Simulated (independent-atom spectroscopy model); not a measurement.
## Angle-resolved photoemission from 2.5 nm W on SiO₂

Calculated: angle-resolved photoelectron peak ratio of a uniform film on a substrate, with effective attenuation lengths from TPP-2M inelastic mean free paths (nominal band gaps) corrected for elastic scattering by the single-scattering albedo, Dirac-Hartree-Slater cross sections, magic-angle geometry in the dipole approximation. Angles are from the surface normal. Film W (17 g/cm³) on SiO₂ (2.2 g/cm³), photon energy 5414.7 eV, peaks W 3d5/2 (film) and Si 1s (substrate).

Attenuation lengths: 3.40 nm for the film peak in the film, 3.37 nm for the substrate peak in the film and 8.08 nm in the substrate.

The ratio is R = R∞·[1 − exp(−d/(L_f cos θ))]/exp(−d/(L_s cos θ)), with L_f and L_s the first two lengths and R∞ = 3.945 the ratio of the bulk signals, which holds the third.

| emission angle (°) | film/substrate ratio |
| --- | --- |
| 0 | 4.31 |
| 10 | 4.41 |
| 20 | 4.72 |
| 30 | 5.32 |
| 40 | 6.41 |
| 45 | 7.28 |
| 50 | 8.52 |
| 55 | 10.4 |
